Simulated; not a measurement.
In the unnamed program at the PBEsol level (PAW), SnC in the zinc blende structure (F-43m) relaxes to a = 5.034 Å. Sn has 4 nearest neighbours from 2.18 Å (tetrahedral); C has 4 nearest neighbours from 2.18 Å (tetrahedral). Its formation energy from the elements is 0.78 eV/atom, with no fitted shifts.

It is gapped at this level: 0.77 eV (direct). The valence maximum lies at Γ and the conduction minimum at Γ. HSE06 on the same cell gives 1.61 eV. Gap from PBEsol with spin–orbit coupling: 0.76 eV. Electrons at the band edge weigh 0.077 mₑ (isotropic).

The bulk modulus is 135 GPa. The relaxed-ion elastic constants in GPa are C11 = 210, C12 = 97.6, C44 = 118. The elastic constants imply a Debye temperature near 470 K. Perturbation theory gives ε∞ = 10.3. Born charges are Sn +2.91, C -2.91 e. Without the LO–TO term the highest mode at Γ lies at 554 cm⁻¹.

The start of the workflow was typed in or built on a structure type; neither database checked (COD, Materials Project) lists it. Its standing as an ambient phase is unchecked. Symmetry was held in the PBEsol relaxation; its stability against distortions is not shown here. Its formation energy is positive at this level, so the cell may be metastable or incomplete. The references are the lowest solids computed at this level, not always the standard phases. Scalar-relativistic: spin–orbit coupling is off unless named, which matters more the heavier the elements.

Potentials: the earlier of the program's two PAW sets. The files were generated under PBE; for other functionals the program regenerates the frozen cores, and for LDA and PBEsol the local potential too.
